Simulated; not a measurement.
A starting guess for VN:

```
CELL_PARAMETERS angstrom
      2.57426     0.00000     0.00000
      0.00000     2.57426     0.00000
      0.00000     0.00000     2.57426
ATOMIC_POSITIONS crystal
  V  0.00000 0.00000 0.00000
  N  0.50000 0.50000 0.50000
```
Starting moments (μB, in the order of the atoms V N): 2.0 0.0.

### Question
What pressure does PBEsol (plane waves, PAW) find here?

### Answer
-21.3 GPa.

### Question
Cell and atoms are relaxed under the start's symmetry. What changes?

### Answer
The volume shrinks by 6.9 % and the energy changes by -42 meV/atom; space group Pm-3m. Structure at the end of this first relaxation, on a coarse k-mesh:
```
CELL_PARAMETERS angstrom
      2.51390     0.00000     0.00000
      0.00000     2.51390     0.00000
      0.00000     0.00000     2.51390
ATOMIC_POSITIONS crystal
  V  0.00000 0.00000 0.00000
  N  0.50000 0.50000 0.50000
```

A made-up cell: these elements were put on the sites of a structure type; neither database checked (COD, Materials Project) lists it. It is not the phase usual at ambient conditions (space group No. 225). The cell was relaxed with PBEsol under the symmetry of its start; its stability against distortions is not shown here. The run starts from the moments given but does not keep them: the relaxed cell is non-magnetic. Antiferromagnetic orders, which need a larger cell, are not covered by this relaxation.

Potentials: the later of the program's two PAW sets.
